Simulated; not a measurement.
In PBE in a plane-wave PAW code, CaCu₅ in the hexagonal phase (P6/mmm; Ca on 1a, Cu on 2c, Cu on 3g) relaxes to a = 5.124 Å, c = 4.046 Å. Against the elements it lies at -0.13 eV/atom, with no fitted shifts.

Electronic character: metallic (no gap).

The first step of the workflow began from a Materials Project structure, measured or hypothetical; the Crystallography Open Database copy checked does not list it. Its standing as an ambient phase is unchecked. Symmetry was held in the PBE relaxation; its stability against distortions is not shown here. No spin polarisation was allowed. Axis ratios of metals converge slowly with the k-mesh, so a and c are less sure than the volume. The references are the lowest solids computed at this level, not always the standard phases.

Potentials: the later of the program's two PAW sets.
